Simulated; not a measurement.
# Barrier materials for tunnel junctions

A comparison from first-principles data. The current through a thin insulator falls as exp(−2kd), with k the slowest decay constant of states in the gap.

The yardstick is α-quartz SiO2. The Fermi level is put at mid-gap. Of the planes computed for each crystal, the one with the slowest decay is listed. Wanted: the thickness for 8 decades of attenuation, and how many decades a 2.0 nm film gains over the reference.

**Data**

Where the numbers come from (unnamed code with an older set of its potentials): plane, in the cell as filed, gap, decay constant k, slowest state: r²SCAN, complex band structure, on cells taken as filed or relaxed beforehand.

Working rules: decades per nm = 2k × 10 Å/ln 10 = 8.686 k; thickness = 8/(decades per nm); extra decades of a 2.0 nm film = 2.0 × (row − reference).

| crystal | plane, in the cell as filed | gap on the mesh (eV) | k at mid-gap (1/Å) | planes computed | slowest state | decades per nm | thickness (nm) | decades beyond the reference |
|---|---|---|---|---|---|---|---|---|
| BAs (zinc blende) | (001) | 1.41 | 0.174 | 1 | at Γ | 1.511 | 5.29 | −5.7 |
| ZnS (6H polytype) | (100) | 2.73 | 0.180 | 2 | at Γ | 1.563 | 5.12 | −5.6 |
| Ta2O5 (Pmmn, oP14) | (001) | 2.81 | 0.256 | 4 | at Γ | 2.224 | 3.60 | −4.3 |
| AlN (zinc blende) | (110) | 3.93 | 0.285 | 1 | at Γ | 2.476 | 3.23 | −3.8 |
| BaTiO3 (R3m, hR5) | (111) on hexagonal axes, not the pseudo-cubic (111) | 2.76 | 0.340 | 1 | off Γ | 2.953 | 2.71 | −2.8 |
| HfO2 (Pnma, oP12) | (110) | 3.98 | 0.374 | 4 | at Γ | 3.249 | 2.46 | −2.2 |
| TiO2 (C2/m, mS24) | (110) | 3.12 | 0.389 | 1 | off Γ | 3.379 | 2.37 | −2.0 |
| sapphire (α-Al2O3) | (100) on hexagonal axes | 6.76 | 0.394 | 1 | at Γ | 3.422 | 2.34 | −1.9 |
| α-quartz SiO2, reference | (110) | 6.60 | 0.503 | 1 | at Γ | 4.369 | 1.83 | 0.0 |
| α-cristobalite SiO2 | (111) | 6.34 | 0.518 | 1 | at Γ | 4.499 | 1.78 | 0.3 |

Metastable at ambient conditions: zinc-blende AlN (the stable form is wurtzite) and α-cristobalite (the stable form is α-quartz). Not checked to be the ambient phase: ZnS (6H polytype); BaTiO3 (R3m, hR5). No claim is made that these are known or stable phases: Ta2O5 (Pmmn, oP14); HfO2 (Pnma, oP12); TiO2 (C2/m, mS24). Cells under pressure at the level used (negative: too large): BAs −3 GPa, HfO2 (Pnma, oP12) −3 GPa, TiO2 (C2/m, mS24) −6 GPa, sapphire −7 GPa. Spin–orbit coupling is left out unless named; no shift is given for BAs, Ta2O5 (Pmmn, oP14), BaTiO3 (R3m, hR5), HfO2 (Pnma, oP12).

**Worked example**

For α-cristobalite SiO2, step by step:

- decades per nm: 8.686 × 0.518 = 4.499
- thickness: 8/4.499 = 1.78 nm
- decades beyond the reference: 2.0 × (4.499 − 4.369) = 0.3

**Result**

In order of decades per nm, highest first: α-cristobalite SiO2 (4.499 ± 0.27) ≈ α-quartz SiO2 (4.369 ± 0.26), sapphire (3.422 ± 0.21) ≈ TiO2 (C2/m, mS24) (3.379 ± 0.20) ≈ HfO2 (Pnma, oP12) (3.249 ± 0.19), BaTiO3 (R3m, hR5) (2.953 ± 0.18), zinc-blende AlN (2.476 ± 0.15), Ta2O5 (Pmmn, oP14) (2.224 ± 0.13), ZnS (6H polytype) (1.563 ± 0.094) ≈ BAs (1.511 ± 0.091). The ± follows from allowances picked for this note (decay constant k 6 %), carried to first order and added in quadrature; ≈ joins neighbours closer than their two ± added in quadrature. 0 of the 9 others clearly beat the reference on this figure.

Decay constant k rises with gap in these rows (rank correlation 0.87 over 10 rows). The usual reason: in a two-band picture k at mid-gap grows as the square root of gap times mass.

**Caveats**

The gaps are the functional's own, as a rule smaller than measured ones, and k shrinks with them; planes not computed could decay more slowly; interface matching and symmetry filtering by the electrodes are not included. Where several phases of a formula are at hand, those over 0.1 eV/atom above the lowest were not drawn (by r²SCAN where it compared them, else by the largest value; a layered or molecular lowest phase counts only with a dispersion term); other phases could lie lower still. Crystals of Pb, Bi, Tl or Hg, those whose gap spin–orbit coupling moves by over 0.3 eV, and those of Te, I or Sb with no such test at hand were not drawn. The rows are a sample and no shortlist: familiar crystals first, some related and some not, whatever their agreement with measurement; tables with many equal figures were not kept. Limits of the draw: gap over 1 eV, no layered crystals, primitive or conventional cells alone; no unfamiliar magnets, and cubic perovskites only if shown or known to be stable. As a rule kept out of such tables: 4f compounds, open-shell compounds run without a Hubbard term, cells found unstable in the tests at hand, cells close to a higher symmetry, and runs set to a pressure or over 12 % in volume from the crystal's fullest run.
